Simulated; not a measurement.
Calculated with an electronic-structure code: LaPt$_{2}$, settings compared

Input:

```yaml
crystal:
  lattice:
    - [0.0, 3.761324, 3.761324]
    - [3.761324, 0.0, 3.761324]
    - [3.761324, 3.761324, 0.0]
  atoms:
    - { symbol: Pt, position: [0.625, 0.625, 0.625] }
    - { symbol: Pt, position: [0.125, 0.625, 0.625] }
    - { symbol: Pt, position: [0.625, 0.625, 0.125] }
    - { symbol: Pt, position: [0.625, 0.125, 0.625] }
    - { symbol: La, position: [0.0, 0.0, 0.0] }
    - { symbol: La, position: [0.25, 0.25, 0.25] }
  symmetry: { tolerance: 0.0003 }
kpoints:
  mp_grid: { grid: [4, 4, 4], shift: [0, 0, 0] }
magnetization:
  spin_polarized: false
scf:
  occupations: { method: gaussian, width: 0.0629 }
hamiltonian:
  pseudopotentials: { kind: paw }
  xc: r2scan
basis:
  ecutwfc: 500
output:
  forces: true
  stress: true
  eigenvalues: true
```

The command:

```bash
dft run input.yaml --threads 1 --pin off --max-ram 2560MiB --backend cpu --events-out ev --progress --plain --runs-dir out
```

Origin of the cell: a known structure type with other elements, at an estimated volume, so it need not be a known compound.

Output of this run (shortened):

```
SCF iter   1: F=—  HF=-62682.402337 eV  Δρ=1.84e-2  dr2=7.50e-1  dr2_τ=1.46e-1
SCF iter   2: F=—  HF=-62682.551501 eV  Δρ=6.01e-3  dr2=4.97e-2  dr2_τ=2.04e-2  defer=27
SCF iter   3: F=—  HF=-62682.556033 eV  Δρ=3.08e-3  dr2=1.20e-2  dr2_τ=3.61e-4  defer=27
SCF iter   4: F=—  HF=-62682.556174 eV  Δρ=6.56e-4  dr2=3.56e-4  dr2_τ=3.83e-5  defer=27
SCF iter   5: F=—  HF=-62682.556264 eV  Δρ=1.67e-4  dr2=5.86e-5  dr2_τ=2.88e-6  defer=27
SCF iter   6: F=—  HF=-62682.556270 eV  Δρ=4.42e-5  dr2=9.68e-7  dr2_τ=1.70e-7  defer=27
SCF iter   7: F=—  HF=-62682.556271 eV  Δρ=1.28e-5  dr2=1.34e-7  dr2_τ=1.10e-8
SCF iter   8: F=-62682.556271 eV  HF=-62682.556271 eV  Δρ=2.17e-6  dr2=6.04e-9  dr2_τ=3.81e-10
SCF 1 converged in 8 iterations: F = -62682.556271 eV  dr2 = 6.04e-9
SCF converged after 8 iterations
Free energy (F): -62682.556271 eV
Harris-Foulkes:  -62682.556271 eV  (|F-HF|=5.09e-10)
Internal energy: -62682.552625 eV  (E = F + TS)
E sigma→0 (E₀):  -62682.554448 eV
Entropy (-TS):   -0.003646 eV (-0.608 meV/atom)
Fermi energy:    21.953804 eV
--- Per-component energies (eV) ---
  E_band       = -609.229768
  E_kinetic    = 2966.777065
  E_local      = -8208.485988  (includes V_loc(G=0)·N_el)
  E_nonlocal   = 992.185996
  E_hartree    = 3275.659667
  E_xc         = -1280.285710
  E_vxc        = -1694.491976  (∫ρ·V_xc dr)
  E_paw        = -48796.968665  (= ΣΔE_a)
  E_vpaw       = -1321.019593  (= ΣTr[D̂ρ^β])
  E_aug_tail   = 0.000507  (compensation charges beyond the density's cutoff)
  E_vtau       = 104.479869  (kinetic-family band-sum trace: ∫τ·v_τ [+ j·A + Jᵃ·Aᵃ] dr)
  E_ewald      = -11630.646544
  E_core_change = -0.788953  (= ΣΔE_core)
  E_smearing   = -0.003646  (= −TS)
  Σ components = -62682.556271   (vs F -62682.556271, Δ=0.00e0)
--- Forces (eV/Å), atoms counted from 1 ---
  atom   1  Pt     0.000000    -0.000000    -0.000000
  atom   2  Pt     0.000000     0.000000     0.000000
  atom   3  Pt     0.000000    -0.000000     0.000000
  atom   4  Pt     0.000000    -0.000000    -0.000000
  atom   5  La     0.000000    -0.000000    -0.000000
  atom   6  La     0.000000    -0.000000    -0.000000
  max |Σ_I F_I| component: 2.31e-17 eV/Å
--- Stress (GPa, compression-positive) ---
       23.058622      -0.000000       0.000000
       -0.000000      23.058622       0.000000
        0.000000       0.000000      23.058622
  P = ⅓ Tr σ = 23.0586 GPa (230.586 kbar)
```

The same input was run again with these changes:

1. `scf.mixing.preconditioner` default → none
2. `hamiltonian.xc` r2scan → pbesol; `hamiltonian.dispersion` default → d3bjatm
3. `scf.convergence.dr2_threshold` default → 0.0001
4. `scf.convergence.dr2_threshold` default → 1.0e-06

```json
{"run": "base", "end": "converged", "SCF iterations": "8", "P (GPa)": "23.06", "max force component (eV/Å)": "0.000", "moment (μB)": "–", "ΔE(σ→0) (meV/atom)": "0"}
{"run": "1", "end": "converged", "SCF iterations": "8", "P (GPa)": "23.06", "max force component (eV/Å)": "0.000", "moment (μB)": "–", "ΔE(σ→0) (meV/atom)": "0.00"}
{"run": "2", "end": "converged", "SCF iterations": "7", "P (GPa)": "11.53", "max force component (eV/Å)": "0.000", "moment (μB)": "–", "ΔE(σ→0) (meV/atom)": "–"}
{"run": "3", "end": "converged", "SCF iterations": "6", "P (GPa)": "23.06", "max force component (eV/Å)": "0.000", "moment (μB)": "–", "ΔE(σ→0) (meV/atom)": "0.00"}
{"run": "4", "end": "converged", "SCF iterations": "6", "P (GPa)": "23.06", "max force component (eV/Å)": "0.000", "moment (μB)": "–", "ΔE(σ→0) (meV/atom)": "0.00"}
```

Energies are compared only where functional, datasets, charge and starting cell are the same.

Caveats of the base run: no moments, though an odd count or open d shells may carry them; no spin-orbit coupling, though heavy elements are present; the k mesh is coarse if the cell is a metal.

Run 3: the SCF threshold is loose for forces.
Run 4: the SCF threshold is loose for forces.

The base run ran for 4.7 s on 1 thread of Intel(R) Xeon(R) 6975P-C (Granite Rapids), on a shared host, peak memory 0.74 GiB, from the program's own first density.
